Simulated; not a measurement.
The following input was run with an electronic-structure code.

```yaml
crystal:
  lattice:
    - [4.3754666865, 0.0, 0.0]
    - [0.0, 4.3754666865, 0.0]
    - [0.0, 0.0, 4.3754666865]
  atoms:
    - { symbol: Zr, position: [0.0, 0.0, 0.0] }
    - { symbol: W, position: [0.0, 0.5, 0.5] }
    - { symbol: W, position: [0.5, 0.0, 0.5] }
    - { symbol: W, position: [0.5, 0.5, 0.0] }
basis:
  ecutwfc: 420
kpoints:
  mp_grid: { grid: [10, 10, 10] }
hamiltonian:
  xc: pbesol
scf:
  occupations: { method: gaussian, width: 0.1 }
output:
  forces: true
  stress: true
  eigenvalues: true
```

It can be run as
```bash
dft run input.yaml --threads 1 --pin off --backend cpu --events-out ev --progress --plain --runs-dir out  # memory cap (--max-ram) not shown
```

The calculation used an electronic-structure code, DFT PBEsol, scalar-relativistic, plane waves, PAW.

Part of what the program printed, abridged (final results; tables in files aren't shown):

```
SCF 1 converged in 6 iterations: F = -34894.371389 eV  dr2 = 1.61e-8
SCF converged after 6 iterations
Free energy (F): -34894.371389 eV
Harris-Foulkes:  -34894.371389 eV  (|F-HF|=7.93e-9)
Internal energy: -34894.337999 eV  (E = F + TS)
E sigma→0 (E₀):  -34894.354694 eV
Entropy (-TS):   -0.033390 eV (-8.348 meV/atom)
Fermi energy:    15.726356 eV
--- Per-component energies (eV) ---
  E_band       = -582.021262
  E_kinetic    = 1654.137876
  E_local      = -2982.307619  (includes V_loc(G=0)·N_el)
  E_nonlocal   = 91.012479
  E_hartree    = 1002.832931
  E_xc         = -943.523670
  E_vxc        = -889.854690  (∫ρ·V_xc dr)
  E_paw        = -28206.335411  (= ΣΔE_a)
  E_vpaw       = -460.676747  (= ΣTr[D̂ρ^β])
  E_aug_tail   = -0.000164  (compensation charges beyond the density's cutoff)
  E_ewald      = -5510.985518
  E_core_change = 0.831097  (= ΣΔE_core)
  E_smearing   = -0.033390  (= −TS)
--- Forces (eV/Å), atoms counted from 1 ---
  atom   1  Zr     0.00000000     0.00000000     0.00000000
  atom   2  W      0.00000000     0.00000000     0.00000000
  atom   3  W      0.00000000     0.00000000     0.00000000
  atom   4  W      0.00000000     0.00000000     0.00000000
--- Stress (GPa, compression-positive) ---
      -30.193869       0.000000       0.000000
        0.000000     -30.193869       0.000000
        0.000000       0.000000     -30.193869
  P = ⅓ Tr σ = -30.1939 GPa (-301.939 kbar)
--- Band table (eV; the first three rows and the last of 56) ---
  k-point 0: bands = ["-58.2640", "-58.2300", "-58.2300", "-32.5920", "-22.5528", "-22.5528", "-22.5528", "-22.3458", "-22.3458", "-22.3458", "-22.2213", "-22.2213", "-22.2213", "-10.6408", "-10.6408", "-10.6408", "8.3848", "11.7753", "11.7753", "11.9279", "12.6166", "12.6166", "12.6166", "15.6332", "15.6332", "15.6332", "17.8083", "17.8083", "18.1269", "18.1269", "18.1269", "19.1713", "19.7368"]
  k-point 1: bands = ["-58.2633", "-58.2308", "-58.2300", "-32.5921", "-22.5481", "-22.5481", "-22.5450", "-22.3471", "-22.3471", "-22.3462", "-22.2297", "-22.2247", "-22.2247", "-10.6449", "-10.6417", "-10.6417", "8.4983", "11.8183", "11.8741", "12.0014", "12.6693", "12.6901", "12.6901", "15.5299", "15.6932", "15.6932", "17.6340", "17.6693", "17.6693", "17.7721", "17.8333", "19.0059", "19.7373"]
  k-point 2: bands = ["-58.2612", "-58.2329", "-58.2300", "-32.5921", "-22.5350", "-22.5350", "-22.5224", "-22.3515", "-22.3515", "-22.3474", "-22.2540", "-22.2336", "-22.2336", "-10.6554", "-10.6438", "-10.6438", "8.8311", "11.8843", "12.1592", "12.2321", "12.8247", "12.9087", "12.9087", "15.2462", "15.8606", "15.8606", "16.8304", "16.8464", "16.8464", "17.3556", "17.8861", "18.5057", "19.5060"]
  k-point 55: bands = ["-58.2413", "-58.2413", "-58.2413", "-32.5903", "-22.6581", "-22.5218", "-22.5218", "-22.5218", "-22.2363", "-22.2363", "-22.2320", "-22.2320", "-22.2320", "-10.6543", "-10.6543", "-10.6543", "11.3302", "11.3302", "11.3302", "12.1608", "15.1365", "15.1365", "15.1365", "15.5035", "15.5035", "15.5035", "15.8397", "15.9028", "15.9028", "16.3795", "16.3795", "16.3795", "19.2298"]
```

Self-consistency was reached.

Spin–orbit coupling is left out, which can shift energies with elements as heavy as these.

The PBEsol single point behind this (4 atoms in its input) took 5.5 s on one thread (processor not recorded). The program was a development build.
